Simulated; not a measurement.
Crystals of one structure type (CsCl type), relaxed and computed with PBE (plane waves, PAW).

```csv
crystal,a (Å),ΔH_f (eV/atom),B₀ by P(V) fit (GPa)
SiMo,3.046,-0.10,212
MoP,3.003,-0.37,234
GeMo,3.126,0.13,185
MoPt,[?],[?],[?]
```

Problem. What belongs in the gaps?

Solution. 
- MoPt, a (Å): 3.176
- MoPt, ΔH_f (eV/atom): 0.23
- MoPt, B₀ by P(V) fit (GPa): 245

Constructed cells (a structure type filled with these elements, in neither database checked): SiMo, CsCl type; MoP, CsCl type; GeMo, CsCl type. Typed or built starts, not in the databases checked: MoPt, CsCl type. All cells were relaxed under the symmetry of their starts (and spin orders); stability against distortions was not tested throughout. Rows with no word on spin ran without spin polarisation. Spin–orbit coupling is left out wherever it is not named.

Potentials: the later of the program's two PAW sets.

Formation energies count from the lowest solids of the elements computed at the same level, not from gases.
